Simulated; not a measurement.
**AuCu3-type YbSi3**

Computed with an electronic-structure code (plane waves, PAW, 420 eV cutoff): PBE, scalar-relativistic, no spin polarisation, 6×3×6 k-mesh, Gaussian smearing of 0.05 eV; PAW files: the program's generated set soft_2.

```cif
data_structure
_symmetry_space_group_name_H-M 'P 1'
_symmetry_Int_Tables_number 1
_cell_length_a 4.0673
_cell_length_b 8.1345
_cell_length_c 4.0673
_cell_angle_alpha 90.000
_cell_angle_beta 90.000
_cell_angle_gamma 90.000
_cell_volume 134.57
loop_
_atom_site_label
_atom_site_type_symbol
_atom_site_fract_x
_atom_site_fract_y
_atom_site_fract_z
_atom_site_occupancy
Yb1 Yb 0.00000 0.00000 0.00000 1
Si1 Si 0.00000 0.25000 0.50000 1
Si2 Si 0.50000 0.25000 0.00000 1
Si3 Si 0.50000 0.00000 0.50000 1
Yb2 Yb 0.00000 0.50000 0.00000 1
Si4 Si 0.00000 0.75000 0.50000 1
Si5 Si 0.50000 0.75000 0.00000 1
Si6 Si 0.50000 0.50000 0.50000 1
```

This is a trial structure; measured cells of the compound in the Crystallography Open Database are in space group I4/mmm.

The cell above (space group Pm-3m at a tolerance of 0.05 Å) comes from a relaxation within its symmetry on a finer mesh. All atoms were then moved at random (spread 0.05 Å) and the cell was relaxed without symmetry.

Task: What does it relax into?

Result: It doesn't stay. The energy falls by 39.6 meV/atom and the symmetry goes from Pm-3m to P4mm (No. 99, tolerance 0.05 Å), with a volume change of 6.3 %. It stays metallic.

The relaxed cell:

```xyz
8
Lattice="3.9256 0.0000 -0.0001 0.0000 7.8462 0.0002 -0.0001 0.0001 4.6426" Properties=species:S:1:pos:R:3 pbc="T T T"
Yb   -0.0051   -0.0194   -0.2656
Si   -0.0060    1.9423    2.1759
Si    1.9579    1.9421    0.5927
Si    1.9576   -0.0199    2.1764
Yb   -0.0051    3.9038   -0.2656
Si   -0.0060    5.8655    2.1757
Si    1.9579    5.8650    0.5919
Si    1.9576    3.9029    2.1765
```

Conventional cell at that tolerance: a = 3.92 Å, b = 3.92 Å, c = 4.64 Å, α = 90.00°, β = 90.00°, γ = 90.00°.

Without a U the 4f levels of Yb lie too near the Fermi level, so their share of the states there, and what hangs on it, is overstated. For elements this heavy, spin–orbit coupling would shift levels and gaps; it isn't included here. Spin polarisation wasn't allowed in this run, so with an open shell this may not be the ground state. The k-mesh is coarse, so small energy differences aren't converged.

Wall times with 8 atoms in the input, where recorded: PBE single point, 3.9 s; PBE cell relaxation, 5 min. They ran on 2 threads of Arm Neoverse V2. Launch command: `dft run input.yaml --threads 2 --pin off --max-ram 2662MiB --backend cpu --events-out ev --progress --plain --runs-dir out`. The times give a sense of scale, and aren't a controlled comparison. The hosts were shared with other jobs. The program was a development build.
